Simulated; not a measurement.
Task: Name crystals whose computed values (plane-wave PAW PBE) fall in these windows: HSE06 gap (eV) 3.2 to 4.3; electron conductivity mass (mₑ) 0.32 to 0.41.

Result: 

| crystal | HSE06 gap (eV) | electron conductivity mass (mₑ) |
|---|---|---|
| Li2Se, anti-fluorite | 3.82 | 0.38 |
Others may fit too.

The cell was relaxed under the symmetry of its start. Spin–orbit coupling is left out wherever it is not named.

Potentials: the later of the program's two PAW sets.
